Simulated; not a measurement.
The relaxed structure here is a generated cell of SiW2: the first start was made by placing the elements on the sites of a structure type, and the end was not matched to a known phase here, so it may be hypothetical.

One stationary structure of SiW₂. Space group Fd-3m (No. 227), AFLOW prototype AB2_cF48_227_c_e (as in Ti2C). Calculation: r2SCAN (plane waves to 500 eV, PAW, scalar-relativistic).

```cif
data_Si16W32
_chemical_formula_sum 'Si16 W32'
_space_group_name_H-M_alt 'Fd-3m :1'
_space_group_IT_number 227
_space_group_name_Hall 'F 4d 2 3 -1d'
_cell_length_a 9.13515
_cell_length_b 9.13515
_cell_length_c 9.13515
_cell_angle_alpha 90.000
_cell_angle_beta 90.000
_cell_angle_gamma 90.000
loop_
_atom_site_label
_atom_site_type_symbol
_atom_site_symmetry_multiplicity
_atom_site_Wyckoff_symbol
_atom_site_fract_x
_atom_site_fract_y
_atom_site_fract_z
_atom_site_occupancy
Si1 Si 16 c 0.12500 0.12500 0.12500 1
W1 W 32 e 0.39538 0.39538 0.39538 1
```
(The calculation used a cell of 12 atoms; values per cell refer to that cell.)

```json
{
 "volume_per_atom": "15.88 Å³",
 "band_gap": "no gap (metallic)",
 "Density of states at the Fermi level": "about 0.89 states/eV/atom (0.05 eV Fermi–Dirac broadening, 7×7×7 k-mesh)",
 "shortest_distances": "Si–W 2.48 Å; W–W 2.70 Å; Si–Si 3.23 Å",
 "k-mesh": "7×7×7"
}
```

Band energies at high-symmetry points (eV from the Fermi level; labels of this space group; no spin-orbit coupling), from −5 eV up to 2.1 eV:

| point | energies |
|---|---|
| Γ | -4.81 -4.81 -4.77 -3.93 -3.93 -3.07 -2.98 -2.98 -2.98 -2.40 -2.40 -2.40 -2.29 -2.29 -2.29 -1.55 -0.77 -0.77 -0.77 0.28 0.28 0.57 0.57 1.05 1.05 1.05 1.40 1.40 1.40 1.78 1.78 1.78 |
| X | -4.70 -4.70 -4.37 -4.37 -4.13 -4.13 -3.94 -3.94 -3.77 -3.77 -3.28 -3.28 -3.14 -3.14 -2.62 -2.62 -2.10 -2.10 -1.40 -1.40 -1.21 -1.21 -0.94 -0.94 -0.79 -0.79 0.34 0.34 0.58 0.58 0.79 0.79 2.08 2.08 |
| U | -4.82 -4.71 -4.63 -4.36 -4.19 -4.15 -3.94 -3.69 -3.67 -3.19 -3.17 -2.70 -2.69 -2.64 -2.49 -2.11 -1.70 -1.58 -1.41 -1.15 -1.10 -1.00 -0.80 -0.55 -0.40 -0.25 0.03 0.53 0.72 1.01 1.29 1.37 |
| K | -4.82 -4.71 -4.63 -4.36 -4.19 -4.15 -3.94 -3.69 -3.67 -3.19 -3.17 -2.70 -2.69 -2.64 -2.49 -2.11 -1.70 -1.58 -1.41 -1.15 -1.10 -1.00 -0.80 -0.55 -0.40 -0.25 0.03 0.53 0.72 1.01 1.29 1.37 |
| L | -4.85 -4.85 -4.74 -4.74 -3.64 -3.47 -3.30 -3.10 -3.10 -2.69 -2.01 -1.96 -1.96 -1.49 -1.49 -1.33 -1.17 -1.17 -0.96 -0.96 -0.84 -0.84 -0.02 -0.02 0.59 0.89 1.20 1.20 1.64 1.64 1.94 |
| W | -4.54 -4.54 -4.17 -4.17 -4.01 -4.01 -3.76 -3.76 -3.12 -3.12 -2.86 -2.86 -2.50 -2.50 -2.00 -2.00 -1.53 -1.53 -1.03 -1.03 -0.94 -0.94 -0.29 -0.29 -0.19 -0.19 0.73 0.73 0.90 0.90 1.60 1.60 |

No spin polarisation in the result.

The run could not lose the symmetry of its start: the end is stationary, and may be a saddle point rather than a minimum.
